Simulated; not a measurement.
SiS2 (space group I-42d)

```
CELL_PARAMETERS angstrom
     -5.37293     5.37293     8.61626
      0.00000     0.00000     8.61626
      0.00000     5.37293     0.00000
ATOMIC_POSITIONS crystal
  Si 0.00000 0.25000 0.50000
  Si 0.50000 0.25000 0.50000
  Si 0.00000 0.00000 0.00000
  Si 0.50000 0.00000 0.00000
  S  0.75000 0.12500 0.48298
  S  0.25000 0.12500 0.48298
  S  0.76702 0.35798 0.98298
  S  0.26702 0.35798 0.98298
  S  0.75000 0.62500 0.51702
  S  0.25000 0.62500 0.51702
  S  0.73298 0.89202 0.01702
  S  0.23298 0.89202 0.01702
```

The atoms are displaced by Q × the pattern below (from a DFPT mode at M = (0.5, 0.5, 0.5), largest move 1; Q in Å), at fixed cell. It is one choice among 2 degenerate patterns. (q is in reciprocal vectors of the primitive cell; the cell shown is doubled to hold the pattern.)

| atom | x | y | z |
|---|---|---|---|
| Si1 | 0.127 | -0.992 | 0.000 |
| Si2 | -0.127 | 0.992 | 0.000 |
| Si3 | 0.127 | 0.992 | 0.000 |
| Si4 | -0.127 | -0.992 | 0.000 |
| S5 | 0.000 | -0.528 | 0.000 |
| S6 | 0.000 | 0.528 | 0.000 |
| S7 | 0.208 | 0.000 | 0.000 |
| S8 | -0.208 | 0.000 | 0.000 |
| S9 | 0.000 | 0.528 | 0.000 |
| S10 | 0.000 | -0.528 | 0.000 |
| S11 | -0.208 | 0.000 | 0.000 |
| S12 | 0.208 | 0.000 | 0.000 |

Computed with LDA (plane waves to 420 eV, PAW, scalar-relativistic). k mesh 9×9×9 (Γ-centred), Fermi-Dirac smearing 0.05 eV. The energy includes the smearing's −TS. SiS2 was relaxed with its symmetry unable to fall. This is one of several known forms of SiS2; the measured ambient cells at hand have space group No. 72. The zero of ΔE is the undisplaced structure.

```json
[
 {"Q (Å)": "-0.1000", "ΔE (meV/cell)": "978"},
 {"Q (Å)": "-0.0833", "ΔE (meV/cell)": "680"},
 {"Q (Å)": "-0.0667", "ΔE (meV/cell)": "withheld"},
 {"Q (Å)": "-0.0500", "ΔE (meV/cell)": "245"},
 {"Q (Å)": "-0.0333", "ΔE (meV/cell)": "109"},
 {"Q (Å)": "-0.0167", "ΔE (meV/cell)": "27"},
 {"Q (Å)": "0.0000", "ΔE (meV/cell)": "0"},
 {"Q (Å)": "0.0167", "ΔE (meV/cell)": "27"},
 {"Q (Å)": "0.0333", "ΔE (meV/cell)": "109"},
 {"Q (Å)": "0.0500", "ΔE (meV/cell)": "245"},
 {"Q (Å)": "0.0667", "ΔE (meV/cell)": "withheld"},
 {"Q (Å)": "0.0833", "ΔE (meV/cell)": "680"},
 {"Q (Å)": "0.1000", "ΔE (meV/cell)": "978"}
]
```

Task: Fit an even polynomial form (powers 2, 4) to the given rows and predict ΔE at Q = 0.0667.

Result: Least squares on the 11 given rows: ΔE = (98260)·Q² + (-44580)·Q⁴, in meV/cell with Q in Å; root-mean-square residual 0.3 meV/cell. At 0.0667 the fit gives 436 meV/cell; the calculation gives 436 meV/cell, the same to the digits shown. The quadratic term alone would give 437 meV/cell.

(A displaced cell: forces are minus the slopes of the energy, force constants its curvatures, and phonons follow from these.)
